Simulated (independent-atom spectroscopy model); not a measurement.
**X-ray reflectivity of Zr / In / SiO₂**

Model calculation of the specular X-ray reflectivity by Parratt recursion with Névot-Croce roughness and Henke factors; no beam divergence or background; θ is the grazing angle of incidence, not 2θ. Photon energy 17479.3 eV; layers from the top.

```csv
layer,density (g/cm³),thickness (nm),roughness of its top (nm)
Zr,6.35,8.75,0.68
In,6.78,8.89,0.74
SiO₂,2.2,substrate,0.93
```

(θ (°), log₁₀ R): (0.080, -0.01), (0.110, -0.02), (0.140, -0.06), (0.170, -0.45), (0.200, -2.06), (0.230, -1.34), (0.260, -2.04), (0.290, -2.56), (0.320, -2.17), (0.350, -2.59), (0.380, -3.92), (0.410, -3.02), (0.440, -3.02), (0.470, -3.63), (0.500, -3.85), (0.530, -3.58), (0.560, -3.83), (0.590, -4.63), (0.620, -4.44), (0.650, -4.28), (0.680, -4.59), (0.710, -4.98), (0.740, -4.86), (0.770, -4.94), (0.800, -5.37), (0.830, -5.70), (0.860, -5.56), (0.890, -5.66), (0.920, -5.95), (0.950, -6.10), (0.980, -6.15), (1.010, -6.38), (1.040, -6.72), (1.070, -6.85), (1.100, -6.91), (1.130, -7.08), (1.160, -7.29), (1.190, -7.43), (1.220, -7.60), (1.250, -7.86), (1.280, -8.11), (1.310, -8.25), (1.340, -8.40), (1.370, -8.58), (1.400, -8.77), (1.430, -8.96)

The reflectivity stays below one half from 0.17° on. Away from its ends the grid shows 7 minima deeper than 0.02 in log₁₀ R, and log₁₀ R is -9.0 at 1.43°. Above the critical angle this step would barely resolve the fastest fringes.
